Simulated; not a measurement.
## Understanding RbAcTe₂ (NaFeO2-type structure) from first principles

Level of theory: DFT, PBEsol, scalar-relativistic, no spin polarisation; plane waves to 600 eV with PAW datasets, Γ-centred 6×6×6 mesh, 0.05 eV Gaussian smearing. The datasets are the program's generated set soft_2.

The start was a prototype's sites filled with these elements, not a measured cell.

The relaxed structure (symmetry read at 0.01 Å). It takes space group R-3m (No. 166, trigonal). Conventional cell: a = 4.804 Å, b = 4.804 Å, c = 25.237 Å, α = 90.00°, β = 90.00°, γ = 120.00°. Rb (site symmetry -3m) has 6 Te at 3.67 Å as nearest neighbours. Ac (site symmetry -3m) is surrounded by 6 Te at 3.31 Å. Around Te (site symmetry 3m) lie 3 Ac at 3.31 Å and 3 Rb at 3.67 Å. (Neighbours are counted to 15 % beyond the shortest distance.)

Results at this level of theory:

| Quantity | Value |
| --- | --- |
| Volume | 42.03 Å³/atom |
| Band gap | 1.76 eV |
| Smallest direct gap | 2.11 eV |
| f electrons (orthogonalised atomic orbitals) | Ac 0.47 |
| Formation energy from the elements (0 K, uncorrected) | -1.45 eV/atom |
| Bulk modulus (Birch–Murnaghan) | 25 GPa |
| Pressure derivative B0′ | 4.9 |

Formal charges Rb⁺, Ac³⁺, Te²⁻ balance and leave closed shells on every ion, so a band insulator is expected, and the gap is 1.76 eV.

It is indirect: 1.76 eV, against 2.11 eV for the smallest direct gap. Within 0.6 eV of the edges the projected states are 88 % Te 5p at the top of the valence band and 79 % Ac 6d at the bottom of the conduction band. Crossing the gap moves an electron from the anion's filled p shell to the metal's empty orbitals, as in polar semiconductors.

Shannon's ionic radii give a check on the bond lengths: Rb⁺ with 6 neighbours 1.52 Å + Te²⁻ 2.21 Å = 3.73 Å against a computed mean of 3.67 Å; Ac³⁺ with 6 neighbours 1.12 Å + Te²⁻ 2.21 Å = 3.33 Å against a computed mean of 3.31 Å. Sums and bonds agree within 3 %, so ion sizes set the bond lengths.

**Question.** How stiff is it, in energy terms?

**Answer.** B0·V0 = 24.7 GPa × 42.06 Å³ = 6.50 eV/atom sets the scale: near the minimum ΔE ≈ ½ B0 V0 x², with x = V/V0 − 1, and a pressure of 0.25 GPa squeezes the volume by about 1 %. At the ends of the curve: x = −4.1 % predicts 5.4 meV/atom and the run gives 5.8; x = +3.9 % predicts 5.0 meV/atom and the run gives 4.7. Compression costs more and expansion less than the parabola says, since the crystal stiffens as it shrinks; B0′ measures that.

Kohn–Sham gaps of semilocal functionals lie under measured ones, often by a third or more. For elements this heavy, spin–orbit coupling would shift levels and gaps; it isn't included here.

Wall-clock times with 4 atoms in the input, where recorded: PBEsol fixed-volume relaxation (4 runs), 42 to 49 s each; PBEsol single point, 54 s. They ran on 4 threads of Arm Neoverse N1. Launch command: `dft run input.yaml --threads 4 --pin off --max-ram 4096MiB --backend cpu --events-out ev --progress --plain --runs-dir out`. Each time covers all that its run computed. The hosts were shared with other jobs. The program was a development build.
